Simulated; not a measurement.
LiBeSb in space group P6_3mc (No. 186; Li on 2a, Be on 2b, Sb on 2b) under volume change, PBE (plane waves, PAW), shape and atoms relaxed at each volume.

```json
[
 {"V (Å³/atom)": "15.431", "E − E(relaxed) (meV/atom)": "28.1", "P (GPa)": "6.38", "gap on the k-mesh (eV)": "0.79"},
 {"V (Å³/atom)": "15.940", "E − E(relaxed) (meV/atom)": "11.8", "P (GPa)": "3.93", "gap on the k-mesh (eV)": "0.83"},
 {"V (Å³/atom)": "16.449", "E − E(relaxed) (meV/atom)": "2.8", "P (GPa)": "1.81", "gap on the k-mesh (eV)": "0.86"},
 {"V (Å³/atom)": "16.958", "E − E(relaxed) (meV/atom)": "0.0", "P (GPa)": "0.00", "gap on the k-mesh (eV)": "0.89"},
 {"V (Å³/atom)": "17.466", "E − E(relaxed) (meV/atom)": "2.5", "P (GPa)": "-1.56", "gap on the k-mesh (eV)": "0.91"},
 {"V (Å³/atom)": "17.975", "E − E(relaxed) (meV/atom)": "9.7", "P (GPa)": "-2.91", "gap on the k-mesh (eV)": "0.92"},
 {"V (Å³/atom)": "18.484", "E − E(relaxed) (meV/atom)": "20.8", "P (GPa)": "-4.06", "gap on the k-mesh (eV)": "0.95"}
]
```

**Question.** What does a third-order Birch–Murnaghan fit give for V₀, B₀ and B′?

**Answer.** V₀ = 16.96 Å³/atom, B₀ = 56.0 GPa, B′ = 4.0.

**Question.** How does the gap respond to pressure near equilibrium?

**Answer.** dE_g/d ln V ≈ 0.8 eV, so dE_g/dP = −(dE_g/d ln V)/B₀ ≈ -15 meV/GPa (for the gap sampled on this mesh).

The workflow started from a Materials Project entry (that database holds measured and hypothetical structures alike); the Crystallography Open Database files this formula in space group No. 186, but the cells were not matched. Whether it is the stable phase at ambient conditions was not checked. The cell was relaxed with PBE under the symmetry of its start; its stability against distortions is not shown here. Scalar-relativistic: spin–orbit coupling is off unless named, which matters more the heavier the elements.

Potentials: the later of the program's two PAW sets.
